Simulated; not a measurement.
HgF2 (fluorite, Fm-3m) under volume change, plane-wave PAW r²SCAN+D4, scaled uniformly.

```csv
V (Å³/atom),E − E(relaxed) (meV/atom),P (GPa),gap on the k-mesh (eV)
12.858,46.4,12.82,1.49
13.281,19.4,7.77,1.49
13.705,4.6,3.54,1.50
14.129,0.0,0.00,1.50
14.553,4.0,-2.96,1.49
14.977,15.2,-5.44,1.49
15.401,32.4,-7.50,1.48
```

Task: What does a third-order Birch–Murnaghan fit give for V₀, B₀ and B′?

Result: V₀ = 14.13 Å³/atom, B₀ = 108 GPa, B′ = 4.9.

The first step of the workflow began from a Materials Project structure, measured or hypothetical; the Crystallography Open Database files this formula in space group No. 225, but the cells were not matched. Its standing as an ambient phase is unchecked. The r²SCAN+D4 relaxation kept the symmetry of its start; its stability against distortions is not shown here. Scalar-relativistic: spin–orbit coupling is off unless named, which matters more the heavier the elements.

Potentials: the later of the program's two PAW sets.
